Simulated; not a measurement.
W$_{2}$ZrC$_{2}$O$_{2}$:
```yaml
crystal:
  lattice:
    - [3.02272, 0.00000, 0.00000]
    - [-1.51136, 2.61775, 0.00000]
    - [0.00000, 0.00000, 42.00000]
  atoms:
    - { symbol: O, position: [0.66667, 0.33333, 0.40675] }
    - { symbol: W, position: [0.33333, 0.66667, 0.43521] }
    - { symbol: C, position: [0.66667, 0.33333, 0.46520] }
    - { symbol: Zr, position: [0.00000, 0.00000, 0.50000] }
    - { symbol: C, position: [0.33333, 0.66667, 0.53480] }
    - { symbol: W, position: [0.66667, 0.33333, 0.56479] }
    - { symbol: O, position: [0.33333, 0.66667, 0.59325] }
```
The layer is periodic in x and y and isolated along z.

Relaxed with PBE. Special points in fractions of this cell's reciprocal vectors: Γ (0.000, 0.000, 0.000); M (0.500, 0.000, 0.000); K (0.333, 0.333, 0.000).

Task: List the band energies nearest the Fermi level at these points for the unnamed program at the PBE level (PAW).

Result: In eV from the Fermi level; about four levels below and three above (degenerate sets whole), none deeper than 8.9 eV; points with the same levels are listed once.

```tsv
k	below	above
Γ	-3.15 -3.15 -1.89 -0.70	0.02 0.02 0.80
M	-2.70 -2.31 -2.20 -1.11	0.64 2.08 2.53
K	-3.38 -3.38 -1.20 -1.08	0.78 0.78 2.11 2.11
```

Space group P-3m1 (ordered double-metal MXene-type). The layer was typed in or built on a layer type; whether it exists free-standing was not checked. The PBE relaxation kept the symmetry of its start; its stability against distortions is not shown here. The run is not spin-polarised. No Hubbard U is applied. A small band overlap can be real or an error of a semilocal functional. The Fermi level of a semimetal is unsure by some 0.05 eV on such meshes. Scalar-relativistic: spin–orbit coupling is off unless named, which matters more the heavier the elements.

Potentials: the later of the program's two PAW sets.
